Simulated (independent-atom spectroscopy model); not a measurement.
Model calculation of the angle-resolved photoelectron peak ratio of a uniform film on a substrate, with effective attenuation lengths from TPP-2M inelastic mean free paths (nominal band gaps) corrected for elastic scattering by the single-scattering albedo, Dirac-Hartree-Slater cross sections, magic-angle geometry in the dipole approximation. Angles are from the surface normal. Film VO₂ (4.55 g/cm³) on MgO (3.58 g/cm³), photon energy 5414.7 eV, peaks V 2s (film) and Mg 1s (substrate).

Attenuation lengths: 6.81 nm for the film peak in the film, 5.96 nm for the substrate peak in the film and 7.19 nm in the substrate.

Task: The model is R = R∞·[1 − exp(−d/(L_f cos θ))]/exp(−d/(L_s cos θ)), with L_f and L_s the lengths of the film and substrate peaks in the film, and R∞ = 0.3792 the ratio of the two bulk signals. How thick is the film?

```
emission angle (°)  film/substrate ratio
                 0                0.0891
                10                0.0906
                20                0.0956
                30                 0.105
                40                 0.121
                45                 0.133
                50                 0.149
                55                 0.172
```

Result: d = 1.4 nm. At normal emission 1 − exp(−d/L_f) = 0.186 and exp(−d/L_s) = 0.791, which gives R ≈ 0.0891.
